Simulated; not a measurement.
BeF₂:
```cif
data_Be3F6
_chemical_formula_sum 'Be3 F6'
_space_group_name_H-M_alt 'P3121'
_space_group_IT_number 152
_space_group_name_Hall 'P 31 2"'
_cell_length_a 4.68159
_cell_length_b 4.68159
_cell_length_c 5.14045
_cell_angle_alpha 90.000
_cell_angle_beta 90.000
_cell_angle_gamma 120.000
loop_
_atom_site_label
_atom_site_type_symbol
_atom_site_symmetry_multiplicity
_atom_site_Wyckoff_symbol
_atom_site_fract_x
_atom_site_fract_y
_atom_site_fract_z
_atom_site_occupancy
Be1 Be 3 a 0.53694 0.53694 0.00000 1
F1 F 6 c 0.41264 0.27874 0.22263 1
```

Relaxed at zero pressure with DFT-r²SCAN with PAW potentials.

The volume is raised by 6 % and shape and atoms relax at that volume. What pressure results, and how do the axes share the change?

-1.2 GPa; a 2.1 %, b 2.1 %, c 1.7 %; the energy rises by 2 meV/atom.

The gap sampled on the k-mesh is 9.43 eV before. And after?

9.21 eV.

Give the new structure.


Space group P3₁21 (No. 152); a = 4.7795 Å, b = 4.7795 Å, c = 5.2280 Å, α = 90.00°, β = 90.00°, γ = 120.00°

| atom | site | symmetry | x | y | z |
|---|---|---|---|---|---|
| Be | 3a | .2. | 0.5280 | 0.5280 | 0.0000 |
| F | 6c | 1 | 0.4171 | 0.2643 | 0.2109 |

The phase is kept; no other phase was compared at this pressure.

Space group P3_121. The workflow started from a Materials Project entry (that database holds measured and hypothetical structures alike); the Crystallography Open Database files this formula in space group No. 152, but the cells were not matched. Its standing as an ambient phase is unchecked. The r²SCAN relaxation kept the symmetry of its start; whether a distortion lowers the energy is not shown.

Potentials: the earlier of the program's two PAW sets. The files were generated under PBE; for other functionals the program regenerates the frozen cores, and for LDA and PBEsol the local potential too.
